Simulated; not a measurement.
## Th3Mg

Level of theory: DFT, LDA, scalar-relativistic, no spin polarisation; plane waves to 420 eV with PAW datasets, Γ-centred 10×10×10 mesh, 0.05 eV Gaussian smearing. The datasets are the program's generated set soft_2.

```
Mg Th
1.0
    -2.42071    2.42071    4.93605
     2.42071   -2.42071    4.93605
     2.42071    2.42071   -4.93605
Mg Th
1 3
Direct
  0.00000 0.00000 0.00000
  0.50000 0.50000 0.00000
  0.75000 0.25000 0.50000
  0.25000 0.75000 0.50000
```

The chain of runs began from a structure of the Materials Project database, expanded in volume; all values here are this work's own. Such entries can be computed or ordered models and not known phases.

At this volume the pressure is -1.2 GPa; it isn't quite the equilibrium of this level of theory.

The cell has space group I4/mmm (read at 0.01 Å). In it the stress is -1.18, -1.18, -1.15, 0.00, 0.00, 0.00 GPa and the largest force component 0.000 eV/Å. Each change below starts from this cell, without further relaxation. Stress is in GPa, positive in compression, in the order xx, yy, zz, yz, xz, xy; energies are counted from the cell above and are free energies with the smearing's entropy, which match forces and stress in a metal.

What happens when atom 3 (Th) is moved by 0.12 Å along z?

The energy changes by 27.3 meV per cell, and the force on it along the shift is -0.443 eV/Å (−F/u = 3.69 eV/Å²). Stress: -1.34, -1.00, -0.96, 0.00, 0.00, 0.00.
| atom | Fx (eV/Å) | Fy | Fz |
| --- | --- | --- | --- |
| Mg1 | 0.000 | 0.000 | 0.192 |
| Th2 | 0.000 | 0.000 | 0.276 |
| Th3 | 0.000 | 0.000 | -0.443 |
| Th4 | 0.000 | 0.000 | -0.025 |
In a harmonic crystal the energy would rise by −½F·u = ½ × 3.69 × 0.12² eV = 26.6 meV, which matches.

What stress follows from an engineering strain of 2 % in xz, atoms carried along?

-1.16, -1.18, -1.10, 0.00, -0.89, 0.00 GPa; the energy changes by 6.3 meV per cell.
| atom | Fx (eV/Å) | Fy | Fz |
| --- | --- | --- | --- |
| Mg1 | 0.000 | 0.000 | 0.000 |
| Th2 | 0.000 | 0.000 | 0.000 |
| Th3 | -0.011 | 0.000 | 0.001 |
| Th4 | 0.011 | 0.000 | -0.001 |
The change of the stress over the strain gives a clamped-atom stiffness of about 44 GPa for this component.
In a harmonic crystal the energy would rise by V(½Cε² − σ₀ε), with σ₀ the stress of the unstrained cell, = 6.4 meV, which matches.

No spin–orbit coupling, a notable omission for heavy elements.

Cost: 3 timed runs behind this (LDA single point; inputs of 4 atoms) took 15 to 20 s of wall time each, on 4 threads (processor not recorded). The program was a development build.
